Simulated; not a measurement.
Given:

Relaxed TaS$_{2}$ (CdI2 type):

```
TaS2
1.0
    3.32882     0.00000     0.00000
   -1.66441     2.88285     0.00000
    0.00000     0.00000     5.78549
Ta S
1 2
Cartesian
  0.00000   0.00000   0.00000
  0.00000   1.92190   1.54475
  1.66441   0.96095   4.24074
```

In each cell atom 3 (S, nearest neighbour Ta at 2.466 Å; its periodic images, 3.3 Å or more away, move with it) moves by s·(0.000, 0.000, 1.000) (along Cartesian z), the rest being held.

Level of theory: PBE-D3(BJ) (plane waves to 420 eV, PAW, scalar-relativistic). k mesh 13×13×7 (Γ-centred), Fermi-Dirac smearing 0.05 eV. The energy includes the smearing's −TS. With partly filled bands, energies and forces of such displacements shift with the k mesh and the smearing. Spin-orbit coupling is left out, though Ta is heavy. TaS2 is run without spin polarisation. TaS2 was relaxed with its symmetry unable to fall. The zero of ΔE is the undisplaced structure.

The scan covers s from -0.490 to 0.490 Å in 11 points.

**Question.** Is the energy the same for displacements of ±0.490 Å, and if not, which side lies higher?

**Answer.** Not even: the positive side lies higher at ±0.490 Å. With its periodic images moving along, the atom's site symmetry in this cell is 3m..

**Question.** What force acts on the atom along the line at s = -0.490 Å?

**Answer.** 4.31 eV/Å.

**Question.** What is the force constant k = d²E/ds² of this move at s = 0?

**Answer.** 14.4 eV/Å².

(A displaced cell: forces are minus the slopes of the energy, force constants its curvatures, and phonons follow from these.)
